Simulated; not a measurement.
Relaxed TiPbO3 (cubic perovskite):

```
TiPbO3
1.0
    3.96644     0.00000     0.00000
    0.00000     3.96644     0.00000
    0.00000     0.00000     3.96644
Pb Ti O
1 1 3
Direct
  0.00000   0.00000   0.00000
  0.50000   0.50000   0.50000
  0.00000   0.50000   0.50000
  0.50000   0.50000   0.00000
  0.50000   0.00000   0.50000
```

A phonon eigenvector at Γ is frozen into this cell: atom i moves by Q times the vector below, so Q is the largest atomic displacement, in Å. The cell is held. It is one choice among 3 degenerate patterns.

```csv
atom,x,y,z
Pb1,0.000,0.000,-0.087
Ti2,0.000,0.000,-0.532
O3,0.000,0.000,0.861
O4,0.000,0.000,1.000
O5,0.000,0.000,0.861
```

All values below come from PBE (plane waves to 420 eV, PAW, scalar-relativistic). k mesh 8×8×8 (Γ-centred), fixed occupations. Spin-orbit coupling is left out, though Pb is heavy. This is a high-temperature form of TiPbO3. TiPbO3 is run without spin polarisation. TiPbO3 was relaxed with its symmetry unable to fall. ΔE is measured from the undisplaced structure.

Successive frames, forces in eV/Å:

| frame | ΔE (meV/cell) | F on Pb1 | F on Ti2 | F on O3 | F on O4 | F on O5 |
|---|---|---|---|---|---|---|
| Q = 0.117 Å | -10.3 | (0.000, 0.000, -0.325) | (0.000, 0.000, 0.498) | (0.000, 0.000, 0.138) | (0.000, 0.000, -0.450) | (0.000, 0.000, 0.138) |
| Q = 0.088 Å | -15.1 | (0.000, 0.000, -0.231) | (0.000, 0.000, 0.101) | (0.000, 0.000, 0.124) | (0.000, 0.000, -0.119) | (0.000, 0.000, 0.124) |
| Q = 0.059 Å | -9.9 | (0.000, 0.000, -0.147) | (0.000, 0.000, -0.074) | (0.000, 0.000, 0.095) | (0.000, 0.000, 0.031) | (0.000, 0.000, 0.095) |

### Question
What are the energy and the forces in the next frame, Q = 0.029 Å?

### Answer
ΔE (meV/cell) = -3.0.

```json
[
 {"atom": "Pb1", "Fx": "0.000", "Fy": "0.000", "Fz": "-0.071"},
 {"atom": "Ti2", "Fx": "0.000", "Fy": "0.000", "Fz": "-0.083"},
 {"atom": "O3", "Fx": "0.000", "Fy": "0.000", "Fz": "0.052"},
 {"atom": "O4", "Fx": "0.000", "Fy": "0.000", "Fz": "0.050"},
 {"atom": "O5", "Fx": "0.000", "Fy": "0.000", "Fz": "0.052"}
]
```

(A displaced cell: forces are minus the slopes of the energy, force constants its curvatures, and phonons follow from these.)
